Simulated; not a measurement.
## NaTl-type ThMg

Method: PBEsol, scalar-relativistic; no spin polarisation; PAW, 420 eV, 8×8×8 k-mesh, Gaussian smearing of 0.05 eV; PAW files: the program's generated set soft_2.

```xyz
4
Lattice="0.0000 3.8104 3.8104 3.8104 0.0000 3.8104 3.8104 3.8104 0.0000" Properties=species:S:1:pos:R:3 pbc="T T T"
Th    5.7156    5.7156    5.7156
Th    3.8104    3.8104    3.8104
Mg    0.0000    0.0000    0.0000
Mg    1.9052    1.9052    1.9052
```

The cell came from substitution into a structure type; no database entry of this phase was matched, which doesn't show that none exists.

Path: Γ–X–U | K–Γ–L–W–X, with Γ = (0.000, 0.000, 0.000), X = (0.500, 0.000, 0.500), U = (0.625, 0.250, 0.625), K = (0.375, 0.375, 0.750), L = (0.500, 0.500, 0.500), W = (0.500, 0.250, 0.750) in reciprocal vectors of the calculation's cell.

Bands as a text map, energy in eV from the Fermi level (dashes), each leg drawn with the same width:
```
  3.57 |     **   *********          **  *****          
  3.21 |  ********************   ****      *************
  2.86 |***              ********************           
  2.50 |  ********************    **********************
  2.14 | *** **   ************   ********************   
  1.79 |**************************  ***********   ******
  1.43 |****************** *****************************
  1.07 |*   ***     ********* ***   **   ***********    
  0.71 |**  ***      ***************  *  ********       
  0.36 | *** * ************ *      *   **  ****  *******
  0.00 |--***-*-------***--*-*---**-*-******------------
 -0.36 | ******    ***  *****    **  *********          
 -0.71 |** *************    ****** **         **********
 -1.07 |***    ******         *** *          ***********
 -1.43 | *  * *     *****  * *   ***       ** *         
 -1.79 |     *        *******      ******** **          
 -2.14 |  *              ***        *      *            
 -2.50 |   *             **          *                  
 -2.86 |    *           *                               
 -3.21 |     ***********              ******************
 -3.57 |      *       ****            ***   *           
 -3.93 |     *            *          *                  
 -4.29 |    *                                           
 -4.64 |                   *        *                   
 -5.00 |   *                *      *                    
 -5.36 |  *                  *   **                     
 -5.71 |**                    ***                       
 -6.07 |                                                
        Γ      X      UK       Γ       L       W       X
```

Question: By these bands, is it a metal or an insulator, and if it has a gap, where are the band edges on this path?

Answer: A metal: bands cross the Fermi level.

Scalar-relativistic only: spin–orbit splittings of the heavy atoms' levels are missing.

Timing: the PBEsol single point behind this (4 atoms in its input) took 13 s on 4 threads (processor not recorded). The program was a development build.
